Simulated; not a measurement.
hypothetical Hf (diamond)

```
Hf
1.0
    0.00000     3.27229     3.27229
    3.27229     0.00000     3.27229
    3.27229     3.27229     0.00000
Hf
2
Direct
  0.25000   0.25000   0.25000
  0.00000   0.00000   0.00000
```

The slice is a {100} plane (indices of the conventional cell) through the point (0.250, 0.250, 0.250) (fractional), spanned by u = [100] and v = [0 1 -1] in vectors of this cell: u (4.63 Å) and v (4.63 Å, at 90° to u). It covers one period; positions are fractions (u, v).

These are PBE (plane waves to 420 eV, PAW, scalar-relativistic) values and carry that method's errors. k mesh 12×12×12. These are valence fields of a PAW run, semicore shells included where kept as valence: close to a nucleus they are smooth pseudo fields. Hf is run without spin polarisation. Hf was placed on the diamond prototype; in this space group it isn't among the measured cells at hand, so it is a hypothetical phase, unless it forms under other conditions; the measured ambient cells at hand have space group No. 194. Hf was relaxed with its symmetry unable to fall. Spin-orbit coupling is left out, though Hf is heavy.

### Question
Sketch the electron localisation function (ELF) on this plane as a map.

### Answer
```
|xxxxxx@@**::....--==--::::::--==--....::**@@xxxx|
|xxxx@@%%++..  ..--==--::::::--==--..  ..++%%@@xx|
|@@@@%%**--..  ::------::::::------::  ..--**%%@@|
|##**++--..  ..::------::::::------::..  ..--++**|
|--::....    ..::----::::::::::----::..    ....::|
|....    ....::----::::......::::----::....    ..|
|......::::::--::::::..........::::::--::::::....|
|--------------::::....      ....::::------------|
|======------::::....          ....::::------====|
|----------::::....              ....::::--------|
|::::::::::::....                  ....::::::::::|
|::::::::::::....                  ....::::::::::|
|::::::::::::....                  ....::::::::::|
|----------::::....              ....::::--------|
|======------::::....          ....::::------====|
|--------------::::....      ....::::------------|
|......::::::--::::::..........::::::--::::::....|
|....    ....::----::::......::::----::....    ..|
|--::....    ..::----::::::::::----::..    ....::|
|##**++--..  ..::------::::::------::..  ..--++**|
|@@@@%%**--..  ::------::::::------::  ..--**%%@@|
|xxxx@@%%++..  ..--==--::::::--==--..  ..++%%@@xx|
|xxxxxx@@**::....--==--::::::--==--....::**@@xxxx|
|xxxxxx@@##--....--==--::::::--==--....--##@@xxxx|
```
Scale: ten equal steps from 0.11 (start of ' ') to 0.81 (end of '@'), in the order ' .:-=+*#%@'. Values: electron localisation function (ELF). The map has 24 points along u (two characters each, u = 0 at the left) and 24 along v (v = 0 in the bottom row). Points within 0.5 Å of a nucleus are blanked (x), as the pseudised field means little there.
